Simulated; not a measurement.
YSi$_{2}$Os$_{2}$: input and output

input.yaml

```yaml
crystal:
  lattice:
    - [0.0, 4.218893, 0.0]
    - [4.218893, 0.0, 0.0]
    - [2.109447, 2.109447, -4.921241]
  atoms:
    - { symbol: "Y", position: [0.0, 0.0, 0.0] }
    - { symbol: Si, position: [0.375, 0.375, 0.25] }
    - { symbol: Si, position: [0.625, 0.625, 0.75] }
    - { symbol: Os, position: [0.75, 0.25, 0.5] }
    - { symbol: Os, position: [0.25, 0.75, 0.5] }
  symmetry: { tolerance: 0.0003 }
kpoints:
  mp_grid: { grid: [8, 8, 8], shift: [0, 0, 0] }
  band_path:
    path:
      - [0.0, 0.0, 0.0]
      - [0.5, 0.5, 0.5]
      - [0.5, 0.5, 0.25]
      - [0.0, 0.5, 0.0]
      - [0.0, 0.0, 0.0]
      - [0.0, 0.0, -0.5]
      - [0.0, 0.40813337, -0.29593331]
      - [0.0, 0.59186663, 0.29593331]
      - [0.0, 0.0, 0.0]
      - [0.5, 0.5, 0.5]
      - [0.40813337, 0.59186663, 0.5]
    npoints: 14
magnetization:
  spin_polarized: false
scf:
  occupations: { method: tetrahedron }
  lower_state_search: "off"
  max_iter: 200
hamiltonian:
  pseudopotentials: { kind: paw }
  xc: r2scan
basis:
  ecutwfc: 500
  fft_grid_basis: typed
output:
  forces: true
  stress: true
  eigenvalues: true
  bader: true
  populations: true
  elf: true
  write_potential: true
  volumetric_format: npy
  dos:
    e_range: [-12, 8]
    de: 0.05
    projected: { site_lists: { Os: [Os], Si: [Si], "Y": ["Y"] } }
  write_density: true
checkpoint:
  read: saved_state
```

Run as

```sh
dft run input.yaml --threads 1 --pin off --max-ram 2560MiB --backend cpu --events-out ev --progress --plain --runs-dir out
```

The run starts from an earlier solution of this cell. 

Parts of the output:

```
SCF iter   1: F=—  Δρ=1.92e-3  dr2=1.38e-3  dr2_τ=6.73e-4
SCF iter   2: F=—  Δρ=9.47e-4  dr2=3.43e-4  dr2_τ=8.20e-5
SCF iter   3: F=—  Δρ=1.00e-4  dr2=9.12e-6  dr2_τ=1.23e-6
SCF iter   4: F=—  Δρ=3.06e-5  dr2=1.13e-6  dr2_τ=2.23e-7  defer=1
SCF iter   5: F=—  Δρ=1.52e-5  dr2=4.46e-7  dr2_τ=5.39e-8
SCF iter   6: F=-27936.8675 eV  Δρ=4.78e-6  dr2=2.09e-8  dr2_τ=1.65e-9
Free energy (F): -27936.8675 eV
Harris-Foulkes:  -27936.8675 eV  (|F-HF|=1.24e-8)
Internal energy: -27936.8673 eV  (E = F + TS)
E sigma→0 (E₀):  -27936.8675 eV
Entropy (-TS):   -0.0002 eV (-0.045 meV/atom)
Fermi energy:    14.6412 eV
--- Per-component energies (eV) ---
  E_band       = -485.3768
  E_kinetic    = 1517.4145
  E_local      = -3652.4954  (includes V_loc(G=0)·N_el)
  E_nonlocal   = 93.8191
  E_hartree    = 1472.4054
  E_xc         = -779.1769
  E_vxc        = -953.8942  (∫ρ·V_xc dr)
  E_paw        = -21958.9087  (= ΣΔE_a)
  E_vpaw       = -488.5929  (= ΣTr[D̂ρ^β])
  E_aug_tail   = -0.0003  (compensation charges beyond the density's cutoff)
  E_vtau       = 53.5638  (kinetic-family band-sum trace: ∫τ·v_τ [+ j·A + Jᵃ·Aᵃ] dr)
  E_ewald      = -4628.8482
  E_core_change = -1.0768  (= ΣΔE_core)
  E_smearing   = -0.0002  (= −TS)
--- Forces (eV/Å), atoms counted from 1 ---
  atom   1  Y      0.0000     0.0000     0.0000
  atom   2  Si     0.0000     0.0000    -1.2263
  atom   3  Si     0.0000     0.0000     1.2263
  atom   4  Os     0.0000     0.0000     0.0000
  atom   5  Os     0.0000     0.0000     0.0000
--- Stress (GPa, compression-positive) ---
      -10.5691       0.0000       0.0000
        0.0000     -10.5691       0.0000
        0.0000       0.0000      -9.6210
  P = ⅓ Tr σ = -10.2530 GPa (-102.530 kbar)
--- Bader charges: 5 sites ---
  site symbol  charge [e]  shift [e]
     0      Y      1.8226     0.0000
     1     Si      0.3745     0.0147
     2     Si      0.3745     0.0147
     3     Os     -1.2858     0.0147
     4     Os     -1.2858     0.0147
```

Origin: a known structure type with other elements, at an estimated volume, so it need not be a known compound. Caveats: empty levels are not fully converged; forces and stress under tetrahedra may miss the slope of the energy.

What did the run cost?

Cost: 93 s on 1 thread of Arm Neoverse V1, on a shared host, peak memory 0.7 GiB (start from a saved density).
